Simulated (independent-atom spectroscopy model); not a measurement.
X-ray reflectivity of Hf / Al₂O₃

Simulated: specular X-ray reflectivity by Parratt recursion with Névot-Croce roughness and Henke factors; no beam divergence or background; θ is the grazing angle of incidence, not 2θ. Photon energy 8047.8 eV; layers from the top.

```csv
layer,density (g/cm³),thickness (nm),roughness of its top (nm)
Hf,12.71,3.8,0.82
Al₂O₃,3.95,substrate,0.76
```

(θ (°), log₁₀ R): (0.100, -0.02), (0.150, -0.03), (0.200, -0.04), (0.250, -0.06), (0.300, -0.23), (0.350, -0.44), (0.400, -0.60), (0.450, -0.76), (0.500, -0.92), (0.550, -1.08), (0.600, -1.24), (0.650, -1.41), (0.700, -1.59), (0.750, -1.78), (0.800, -1.98), (0.850, -2.19), (0.900, -2.42), (0.950, -2.66), (1.000, -2.93), (1.050, -3.23), (1.100, -3.58), (1.150, -3.98), (1.200, -4.43), (1.250, -4.80), (1.300, -4.78), (1.350, -4.61), (1.400, -4.50), (1.450, -4.44), (1.500, -4.43), (1.550, -4.46), (1.600, -4.51), (1.650, -4.59), (1.700, -4.69), (1.750, -4.81), (1.800, -4.95), (1.850, -5.11), (1.900, -5.28), (1.950, -5.48), (2.000, -5.69), (2.050, -5.93), (2.100, -6.20), (2.150, -6.50), (2.200, -6.86), (2.250, -7.30), (2.300, -7.90)

The reflectivity stays below one half from 0.35° on. Away from its ends the grid shows 1 minimum deeper than 0.02 in log₁₀ R, and log₁₀ R is -7.9 at 2.3°.
